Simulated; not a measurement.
CsICl$_{2}$:
```cif
data_Cl6Cs3I3
_chemical_formula_sum 'Cs3 I3 Cl6'
_space_group_name_H-M_alt 'R-3m :H'
_space_group_IT_number 166
_space_group_name_Hall '-R 3 2"'
_cell_length_a 6.35030
_cell_length_b 6.35030
_cell_length_c 12.46175
_cell_angle_alpha 90.000
_cell_angle_beta 90.000
_cell_angle_gamma 120.000
loop_
_atom_site_label
_atom_site_type_symbol
_atom_site_symmetry_multiplicity
_atom_site_Wyckoff_symbol
_atom_site_fract_x
_atom_site_fract_y
_atom_site_fract_z
_atom_site_occupancy
Cs1 Cs 3 a 0.00000 0.00000 0.00000 1
I1 I 3 b 0.00000 0.00000 0.50000 1
Cl1 Cl 6 c 0.00000 0.00000 0.29456 1
```
(The calculation used a cell of 4 atoms; values per cell refer to that cell.)

Relaxed with r²SCAN. DFT-r²SCAN with PAW potentials gives a gap of 2.54 eV.

**Question.** What gap does HSE06 give on the same cell (PAW)?

**Answer.** 3.34 eV, 0.80 eV more. The hybrid was solved on a coarser mesh and at special points; the gap given is the minimum over both.

Cost on shared cores: the r²SCAN run (SCF on a 6×6×6 mesh, then bands and DOS) roughly 90 core-seconds, the HSE06 run (SCF on 4×4×4, then a few points) roughly 90 core-seconds; the tasks are unlike.

The workflow started from a Materials Project entry (that database holds measured and hypothetical structures alike); the Crystallography Open Database files this formula in space group No. 166, but the cells were not matched. Its standing as an ambient phase is unchecked. Symmetry was held in the r²SCAN relaxation; whether a distortion lowers the energy is not shown. Scalar-relativistic: spin–orbit coupling is off unless named, which matters more the heavier the elements.

Potentials: the later of the program's two PAW sets.
